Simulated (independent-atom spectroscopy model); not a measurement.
# X-ray reflectivity of CoSi₂ / Si

Simulated: specular X-ray reflectivity by Parratt recursion with Névot-Croce roughness and Henke factors; no beam divergence or background; θ is the grazing angle of incidence, not 2θ. Photon energy 8047.8 eV; layers from the top.

| layer | density (g/cm³) | thickness (nm) | roughness of its top (nm) |
| --- | --- | --- | --- |
| CoSi₂ | 4.56 | 42.5 | 0.59 |
| Si | 2.33 | substrate | 0.68 |

```
θ (°)  log₁₀ R
 0.07    -0.02
 0.09    -0.02
 0.11    -0.03
 0.13    -0.03
 0.15    -0.04
 0.17    -0.05
 0.19    -0.06
 0.21    -0.07
 0.23    -0.08
 0.25    -0.11
 0.27    -0.15
 0.29    -0.24
 0.31    -0.59
 0.33    -0.74
 0.35    -1.04
 0.37    -1.35
 0.39    -1.20
 0.41    -1.42
 0.43    -1.88
 0.45    -1.72
 0.47    -1.63
 0.49    -1.89
 0.51    -2.32
 0.53    -2.14
 0.55    -1.99
 0.57    -2.14
 0.59    -2.57
 0.61    -2.63
 0.63    -2.35
 0.65    -2.35
 0.67    -2.63
 0.69    -3.04
 0.71    -2.82
 0.73    -2.62
 0.75    -2.69
 0.77    -3.05
 0.79    -3.34
 0.81    -3.03
 0.83    -2.88
 0.85    -3.01
 0.87    -3.39
 0.89    -3.58
 0.91    -3.26
 0.93    -3.14
 0.95    -3.29
 0.97    -3.68
 0.99    -3.81
 1.01    -3.49
 1.03    -3.39
 1.05    -3.54
 1.07    -3.94
 1.09    -4.04
 1.11    -3.72
 1.13    -3.62
 1.15    -3.78
 1.17    -4.16
 1.19    -4.27
 1.21    -3.96
 1.23    -3.85
 1.25    -3.99
```

The reflectivity stays below one half from 0.31° on. Away from its ends the grid shows 10 minima deeper than 0.02 in log₁₀ R, and log₁₀ R is -4.0 at 1.25°.
